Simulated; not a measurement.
AcIn (NaTl-type structure)

Computed with an electronic-structure code (plane waves, PAW, 600 eV cutoff): PBEsol, scalar-relativistic, no spin polarisation, Γ-centred 8×8×8 mesh, 0.05 eV Gaussian smearing. The datasets are the program's generated set soft_2.

```
CELL_PARAMETERS angstrom
0.00000 4.01765 4.01765
4.01765 0.00000 4.01765
4.01765 4.01765 0.00000
ATOMIC_POSITIONS crystal
Ac 0.75000 0.75000 0.75000
Ac 0.50000 0.50000 0.50000
In 0.00000 0.00000 0.00000
In 0.25000 0.25000 0.25000
```

The cell came from substitution into a structure type; no database entry of this phase was matched, which doesn't show that none exists.

Cell and atoms are those of this level's equilibrium.

Path: Γ–X–U | K–Γ–L–W–X, with Γ = (0.000, 0.000, 0.000), X = (0.500, 0.000, 0.500), U = (0.625, 0.250, 0.625), K = (0.375, 0.375, 0.750), L = (0.500, 0.500, 0.500), W = (0.500, 0.250, 0.750) in reciprocal vectors of the calculation's cell.

Is it a metal or an insulator, and if it has a gap, where are the band edges on this path?

A metal: bands cross the Fermi level.

Bands as a text map, energy in eV from the Fermi level (dashes), each leg drawn with the same width:
```
  2.86 |  **      ** ***   ***    ********  *     ***   
  2.57 |  * * *  * ****** *            ***** *   *   *  
  2.29 |       ***********  **    *** *  ********     **
  2.00 | *   * ***   ***   *     *   *    * ******    **
  1.71 |*       **  *   * **  ***         ** *********  
  1.43 |   ** *  ***    ****        *      **     ***   
  1.14 |     *************          *        *       ***
  0.86 |  *   *  *****   *  *      * *      **    ***   
  0.57 |     **      ******                   ****      
  0.29 |**   *          ***********   ********          
  0.00 |-*****--------**----***---***-----**------------
 -0.29 |   **       **  ****     *   ***** ***          
 -0.57 |***   *    * ***   ******         *   *****     
 -0.86 |  **     ****        *   *       *         ***  
 -1.14 | ***** ***            * * *   ***             **
 -1.43 |** *  *****          ****  ***               ***
 -1.71 |    **    ****      **   **          *    ***   
 -2.00 |            *****   *      ********** ****      
 -2.29 |*             ** ***  ***       **   *          
 -2.57 | *              ***               ***           
 -2.86 |                     *   *                      
 -3.14 |                          *                     
 -3.43 |  *                 *                           
 -3.71 |                           *                    
 -4.00 |   *               *                            
 -4.29 |    *             *         *                   
 -4.57 |                             *                  
 -4.86 |     *           *            *  ***            
        Γ      X      UK       Γ       L       W       X
```

 Scalar-relativistic only: spin–orbit splittings of the heavy atoms' levels are missing. A displaced or strained copy of the relaxed cell lay 0.6 meV/atom lower, so on this mesh the structure isn't a minimum; in a metal a finer mesh can change so small a difference.

Of two timed runs behind this (PBEsol single point; inputs of 4 atoms), the shorter took 21 s of wall time and the longer 39 s, on 4 threads (processor not recorded). The program was a development build.
